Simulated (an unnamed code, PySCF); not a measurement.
A molecule has these computed properties:

| Property | Result |
|---|---|
| mean static polarisability (PBE/def2-TZVPD, PySCF; gas phase, geometry PBE-D3(BJ)/def2-TZVPD) | 18.1 bohr³ |
| highest occupied level (ωB97X/def2-TZVPD, PySCF; gas phase, geometry PBE-D3(BJ)/def2-TZVPD) | -18.99 eV |
| vertical electron affinity (to the doublet; negative means unbound) (CCSD(T)/CBS(def2-TZVPPD,def2-QZVPPD), the unnamed code; geometry B3LYP-D3(BJ)/def2-TZVP (unnamed code). Frozen core, no spin-orbit coupling) | 7.77 eV |
| orbital gap (PBE0/def2-TZVPD, PySCF; gas phase, geometry PBE0-D3(BJ)/def2-TZVPD) | 6.39 eV |
| highest occupied level (PBE0/def2-TZVPD, PySCF; gas phase, geometry PBE0-D3(BJ)/def2-TZVPD) | -16.58 eV |
| mean static polarisability (CAM-B3LYP/def2-TZVPD, PySCF; gas phase, geometry PBE0-D3(BJ)/def2-TZVPD) | 17.8 bohr³ |
| highest occupied level (CAM-B3LYP/def2-TZVPD, PySCF; gas phase, geometry PBE0-D3(BJ)/def2-TZVPD) | -18.08 eV |
| highest occupied level (PBE/def2-TZVPD, PySCF; gas phase, geometry PBE-D3(BJ)/def2-TZVPD) | -15.65 eV |
| mean static polarisability (PBE0/def2-TZVPD, PySCF; gas phase, geometry PBE0-D3(BJ)/def2-TZVPD) | 17.9 bohr³ |

Problem. To which candidate do these values belong?
(A) HZn+ (SMILES [ZnH+])
(B) H4SeSiZn (SMILES [SiH3][Zn][SeH])
(C) H2Zn (SMILES [ZnH2])
(D) BrZn+ (SMILES [Zn+][Br])

Solution. A, HZn+ (SMILES [ZnH+]). The others differ: H4SeSiZn (SMILES [SiH3][Zn][SeH]) has highest occupied level -5.85 eV (PBE/def2-TZVPD, PySCF; gas phase, geometry B3LYP-D3(BJ)/def2-SVP) and highest occupied level -8.17 eV (CAM-B3LYP/def2-TZVPD, PySCF; gas phase, geometry B3LYP-D3(BJ)/def2-SVP); BrZn+ (SMILES [Zn+][Br]) has mean static polarisability 38.9 bohr³ (PBE/def2-TZVPD, PySCF; gas phase, geometry PBE0-D3(BJ)/def2-TZVP) and mean static polarisability 37.8 bohr³ (CAM-B3LYP/def2-TZVPD, PySCF; gas phase, geometry PBE0-D3(BJ)/def2-TZVP); H2Zn (SMILES [ZnH2]) has highest occupied level -6.87 eV (PBE/def2-TZVPD, PySCF) and highest occupied level -10.44 eV (ωB97X/def2-TZVPD, PySCF).

The unnamed code is a first-principles code.
